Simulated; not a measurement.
K₂Sn₂O₃:
```yaml
crystal:
  lattice:
    - [-4.06048, 4.06048, 4.06048]
    - [4.06048, -4.06048, 4.06048]
    - [4.06048, 4.06048, -4.06048]
  atoms:
    - { symbol: K, position: [0.02596, 0.50000, 0.00000] }
    - { symbol: K, position: [0.00000, 0.02596, 0.50000] }
    - { symbol: K, position: [0.47404, 0.47404, 0.47404] }
    - { symbol: K, position: [0.50000, 0.00000, 0.02596] }
    - { symbol: Sn, position: [0.99803, 0.99803, 0.99803] }
    - { symbol: Sn, position: [0.50000, 0.00000, 0.50197] }
    - { symbol: Sn, position: [0.50197, 0.50000, 0.00000] }
    - { symbol: Sn, position: [0.00000, 0.50197, 0.50000] }
    - { symbol: O, position: [0.97409, 0.25000, 0.22409] }
    - { symbol: O, position: [0.52591, 0.75000, 0.27591] }
    - { symbol: O, position: [0.22409, 0.97409, 0.25000] }
    - { symbol: O, position: [0.27591, 0.52591, 0.75000] }
    - { symbol: O, position: [0.25000, 0.22409, 0.97409] }
    - { symbol: O, position: [0.75000, 0.27591, 0.52591] }
```

Cartesian axes are those of the cell as given.

Problem. Give the proper piezoelectric stress tensor with relaxed ions from LDA in a plane-wave PAW code.

Solution. In C/m², rows x, y, z, Voigt columns; mesh uncertainty up to 0.00.
```
0.00  0.00  0.00  0.05  0.00  0.00
0.00  0.00  0.00  0.00  0.05  0.00
0.00  0.00  0.00  0.00  0.00  0.05
```

The elastic tensor of the same run (GPa):

|  | 1 | 2 | 3 | 4 | 5 | 6 |
|---|---|---|---|---|---|---|
| 1 | 51.7 | 20.8 | 20.8 | 0.0 | 0.0 | 0.0 |
| 2 | 20.8 | 51.7 | 20.8 | 0.0 | 0.0 | 0.0 |
| 3 | 20.8 | 20.8 | 51.7 | 0.0 | 0.0 | 0.0 |
| 4 | 0.0 | 0.0 | 0.0 | 23.7 | 0.0 | 0.0 |
| 5 | 0.0 | 0.0 | 0.0 | 0.0 | 23.7 | 0.0 |
| 6 | 0.0 | 0.0 | 0.0 | 0.0 | 0.0 | 23.7 |

Problem. Convert to strain constants d = e·S.

Solution. In pC/N:
```
0.0  0.0  0.0  2.2  0.0  0.0
0.0  0.0  0.0  0.0  2.2  0.0
0.0  0.0  0.0  0.0  0.0  2.2
```

Space group I2_13. The first step of the workflow began from a Materials Project structure, measured or hypothetical; the Crystallography Open Database copy checked does not list it. COD files the formula under space group No. 166, so this cell is another polymorph or a model. Its standing as an ambient phase is unchecked. Symmetry was held in the LDA relaxation; phonons on a q-mesh show no instability. Scalar-relativistic: spin–orbit coupling is off unless named, which matters more the heavier the elements.

Potentials: the later of the program's two PAW sets.
